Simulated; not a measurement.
MgSe (zinc blende, F-43m) at seven volumes, HSE06 (plane waves, PAW), scaled uniformly. One row is withheld.

```csv
V (Å³/atom),P (GPa),gap on the k-mesh (eV)
24.006,5.58,4.06
24.797,3.43,3.90
25.589,1.58,3.75
26.380,0.00,3.60
27.172,?,?
27.963,-2.54,3.34
28.754,-3.54,3.21
```

Fit the shown pressures and predict the withheld one.

P = (3/2)B₀(x^(7/2) − x^(5/2))[1 + (3/4)(B′ − 4)(x − 1)] with x = (V₀/V)^(2/3). Least squares on the six rows gives V₀ = 26.379 Å³/atom, B₀ = 48.9 GPa, B′ = 4.05. At V = 27.172, x = 0.9804 and P = -1.36 GPa. The run itself gave -1.36 GPa.

Do the same for the gap.

A parabola in y = ln(V/V₀) gives E_g = 3.604 + (-4.7)y + (2)y² eV; at y = 0.0296 that is 3.47 eV. The run gave 3.47 eV.

The cell is a constructed one: a structure type filled with these elements; the Crystallography Open Database copy checked does not list it. COD files the formula under space group No. 225, so this cell is another polymorph or a model. Its standing as an ambient phase is unchecked. The HSE06 relaxation kept the symmetry of its start; its stability against distortions is not shown here. Scalar-relativistic: spin–orbit coupling is off unless named, which matters more the heavier the elements.

Potentials: the later of the program's two PAW sets.
